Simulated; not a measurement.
GaRu3C (anti-perovskite), relaxed with r²SCAN (plane waves, PAW): a = b = c = 3.997 Å, α = β = γ = 90.00°.

| Item | Value |
|---|---|
| ΔH_f (eV/atom) | 0.07 |
| B₀ by P(V) fit (GPa) | 267 |
| K_Hill (GPa) | 268 |
| G_Hill (GPa) | 134 |
| Θ_D (K) | 520 |

Q: The same phase is relaxed and computed with PBEsol in the same code. What are the cell and these values now?

A: a = 3.9778 Å, b = 3.9778 Å, c = 3.9778 Å, α = 90.00°, β = 90.00°, γ = 90.00°.

ΔH_f (eV/atom): 0.06
B₀ by P(V) fit (GPa): 275
K_Hill (GPa): 275
G_Hill (GPa): 136
Θ_D (K): 522

Typed or built starts, not in the databases checked: GaRu3C, anti-perovskite. All cells were relaxed under the symmetry of their starts (and spin orders); stability against distortions was not tested throughout. Named crystals with no word on spin ran without spin polarisation. Scalar-relativistic: spin–orbit coupling is off unless named, which matters more the heavier the elements.

Potentials: the earlier of the program's two PAW sets. The files were generated under PBE; for other functionals the program regenerates the frozen cores, and for LDA and PBEsol the local potential too.

The program is a plane-wave DFT code.

Formation energies count from the lowest solids of the elements computed at the same level, not from gases.
